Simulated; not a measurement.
A plane-wave DFT run (scalar-relativistic PAW potentials unless the input names others): input and command.

```yaml
crystal:
  lattice:
    - [0.0, 3.1068063682, 3.1068063682]
    - [3.1068063682, 0.0, 3.1068063682]
    - [3.1068063682, 3.1068063682, 0.0]
  atoms:
    - { symbol: Li, position: [0.0, 0.0, 0.0] }
    - { symbol: Pt, position: [0.5, 0.5, 0.5] }
    - { symbol: Pt, position: [0.25, 0.25, 0.25] }
    - { symbol: Pt, position: [0.75, 0.75, 0.75] }
basis:
  ecutrho_ratio: 4
kpoints:
  mp_grid: { grid: [12, 12, 12] }
hamiltonian:
  xc: r2scan
scf:
  occupations: { method: gaussian, width: 0.1 }
  initial_density: { chi_scale: 0.3 }
output:
  forces: true
  eigenvalues: true
  stress: true
```

```bash
dft run input.yaml --threads 1 --pin off --max-ram 2560MiB --backend cpu --events-out ev --progress --plain --runs-dir out
```

Abridged log:
```
Basis set: ecut = 500 eV, 1471 PW (Γ), exchange–correlation on 144×144×144 points (64 copies of the dense FFT grid, shifted against one another)
Bands: 35, of which v1, the nominal top of the filled ones, is band 29 counted from 1 (28 counted from 0)
Symmetry: 48 space group operations
k-points: 72 of 1728
SCF iter   1: F=—  HF=-37817.519384 eV  |F-HF|=—  |Δ(HF+E_count)|=         —  Δρ=8.96e-2  dr2=6.49e0  dr2_τ=1.82e-1  ethr=3.10e-3  ⟨swp⟩=5.5  Hψ=8525  notcnv=0  defer=8
SCF iter   2: F=—  HF=-37816.429237 eV  |F-HF|=—  |Δ(HF+E_count)|=    1.09e0  Δρ=4.36e-2  dr2=1.46e0  dr2_τ=1.57e-1  ethr=3.10e-3  ⟨swp⟩=2.4  Hψ=4462  notcnv=0  defer=106
SCF iter   3: F=—  HF=-37816.282220 eV  |F-HF|=—  |Δ(HF+E_count)|=   1.47e-1  Δρ=1.98e-2  dr2=4.31e-1  dr2_τ=5.37e-2  ethr=2.55e-3  ⟨swp⟩=2.2  Hψ=3857  notcnv=0  defer=106
SCF iter   4: F=—  HF=-37816.190332 eV  |F-HF|=—  |Δ(HF+E_count)|=   9.19e-2  Δρ=7.33e-3  dr2=6.20e-2  dr2_τ=4.57e-3  ethr=7.57e-4  ⟨swp⟩=2.2  Hψ=3621  notcnv=0  defer=112
SCF iter   5: F=—  HF=-37816.172456 eV  |F-HF|=—  |Δ(HF+E_count)|=   1.79e-2  Δρ=3.52e-3  dr2=5.62e-3  dr2_τ=3.10e-4  ethr=1.09e-4  ⟨swp⟩=2.0  Hψ=4423  notcnv=0  defer=115
SCF iter   6: F=—  HF=-37816.173826 eV  |F-HF|=—  |Δ(HF+E_count)|=   1.37e-3  Δρ=6.30e-4  dr2=1.40e-4  dr2_τ=2.31e-5  ethr=9.86e-6  ⟨swp⟩=2.0  Hψ=3598  notcnv=0  defer=115
SCF iter   7: F=—  HF=-37816.173932 eV  |F-HF|=—  |Δ(HF+E_count)|=   1.06e-4  Δρ=1.59e-4  dr2=1.15e-5  dr2_τ=1.44e-6  ethr=2.46e-7  ⟨swp⟩=2.6  Hψ=4540  notcnv=0  defer=115
SCF iter   8: F=—  HF=-37816.173943 eV  |F-HF|=—  |Δ(HF+E_count)|=   1.02e-5  Δρ=6.05e-5  dr2=2.31e-6  dr2_τ=1.50e-7  ethr=2.01e-8  ⟨swp⟩=2.0  Hψ=3610  notcnv=0  defer=115
SCF iter   9: F=-37816.173943 eV  HF=-37816.173943 eV  |F-HF|=1.41e-8  |Δ(HF+E_count)|=   7.09e-7  Δρ=6.75e-6  dr2=1.84e-8  dr2_τ=4.39e-9  ethr=1.75e-10  ⟨swp⟩=8.5  Hψ=12339  notcnv=0
SCF 1 converged in 9 iterations: F = -37816.173943 eV  dr2 = 1.84e-8
SCF converged after 9 iterations
Free energy (F): -37816.173943 eV
Harris-Foulkes:  -37816.173943 eV  (|F-HF|=1.41e-8)
Internal energy: -37816.146956 eV  (E = F + TS)
E sigma→0 (E₀):  -37816.160450 eV
Entropy (-TS):   -0.026987 eV (-6.747 meV/atom)
Fermi energy:    17.292949 eV
--- Forces (eV/Å), atoms counted from 1 ---
  atom   1  Li     0.00000000     0.00000000     0.00000000
  atom   2  Pt     0.00000000     0.00000000     0.00000000
  atom   3  Pt     0.00000000     0.00000000     0.00000000
  atom   4  Pt     0.00000000     0.00000000     0.00000000
--- Stress (GPa, compression-positive) ---
       -4.138376       0.000000       0.000000
        0.000000      -4.138376       0.000000
        0.000000       0.000000      -4.138376
  P = ⅓ Tr σ = -4.1384 GPa (-41.384 kbar)
```

Apart from outputs, empty bands and the relaxation, which only the reference makes, the input differs from a reference run on usual settings in basis.ecutrho_ratio: not typed → 4; hamiltonian.xc: "pbe" → "r2scan"; scf.initial_density.chi_scale: not typed → 0.3; basis.ecutwfc: 420 → not typed. The reference, at the same geometry, ended its own course with pressure 0.01 GPa, largest force 0.000 eV/Å, no gap on the mesh. This run converged in 9 SCF iterations with a total energy on another zero, pressure -4.14 GPa, largest force 0.000 eV/Å, no gap on the mesh.

The run took 39 s on 1 thread of Arm Neoverse N1, with other jobs on the host, peak memory 0.61 GiB.